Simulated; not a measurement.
Each is relaxed and computed with r²SCAN (plane waves, PAW). Which has by far the widest gap?
A. Sr3Al2Ge4, C2/m (Pearson symbol mS18)
B. Sr2H3I, P-3m1 (Sr on 2d, H on 1b, H on 2d, I on 1a)
C. EuMg2Sb2, P-3m1 (Mg on 2d, Sb on 2d, Eu on 1a)
D. LiTbCu2P2, P-3m1 (Li on 1b, Tb on 1a, Cu on 2d, P on 2d)

B, Sr2H3I, P-3m1 (Sr on 2d, H on 1b, H on 2d, I on 1a). Sr2H3I: gap 2.65 eV (indirect); Sr3Al2Ge4: metal or nearly so (the k-mesh alone shows a gap of 0.09 eV); LiTbCu2P2: metal; EuMg2Sb2: on the edge between metal and semiconductor in the ferromagnetic order run (the k-mesh alone shows a gap of 0.05 eV), while the real compound is an antiferromagnetic semiconductor. Caveat: open 4f shells can settle in a state that is not the lowest. Spin orders computed, not proven ground states: LiTbCu2P2, P-3m1 (Li on 1b, Tb on 1a, Cu on 2d, P on 2d) ferromagnetic; EuMg2Sb2, P-3m1 (Mg on 2d, Sb on 2d, Eu on 1a) ferromagnetic. Standing as an ambient phase not checked: Sr2H3I, P-3m1 (Sr on 2d, H on 1b, H on 2d, I on 1a); Sr3Al2Ge4, C2/m (Pearson symbol mS18); LiTbCu2P2, P-3m1 (Li on 1b, Tb on 1a, Cu on 2d, P on 2d); EuMg2Sb2, P-3m1 (Mg on 2d, Sb on 2d, Eu on 1a). All cells were relaxed under the symmetry of their starts (and spin orders); stability against distortions was not tested throughout. No Hubbard U is applied. Spin–orbit coupling is left out wherever it is not named.

Potentials: the later of the program's two PAW sets.
